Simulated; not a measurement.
Polymorphs of SiO2, each relaxed with the unnamed program at the LDA level (PAW):

A: P4_12_12
a = 4.9452 Å, b = 4.9452 Å, c = 6.8721 Å, α = 90.00°, β = 90.00°, γ = 90.00°

```json
[
 {"atom": "Si", "site": "4a", "symmetry": "..2", "x": "0.3042", "y": "0.3042", "z": "0.0000"},
 {"atom": "O", "site": "8b", "symmetry": "1", "x": "0.2374", "y": "0.1130", "z": "0.1832"}
]
```

B: Fd-3m
a = b = c = 7.3782 Å, α = β = γ = 90.00°

```csv
atom,site,symmetry,x,y,z
Si,8a,-43m,0.0000,0.0000,0.0000
O,16c,.-3m,0.1250,0.1250,0.1250
```

C: rutile (P4_2/mnm)
a = b = 4.155 Å, c = 2.661 Å, α = β = γ = 90.00°

```csv
atom,site,symmetry,x,y,z
Si,2a,m.mm,0.0000,0.0000,0.0000
O,4f,m.2m,0.3056,0.3056,0.0000
```

Question: Put the candidates in order of energy per atom at 0 K, lowest first, for LDA.

Answer: C (+0 meV/atom), A (+9 meV/atom), B (+25 meV/atom)

Question: Give each one's gap.

Answer: A 5.55 eV; B 5.33 eV; C 5.81 eV.

Not the usual ambient phase: B; C. Unstable at this level: B. All cells were relaxed under the symmetry of their starts (and spin orders); stability against distortions was not tested throughout.

Energies hold the estimated change up to a 700 eV cutoff; steps of a few meV lie near the error of the meshes.

Potentials: the later of the program's two PAW sets.
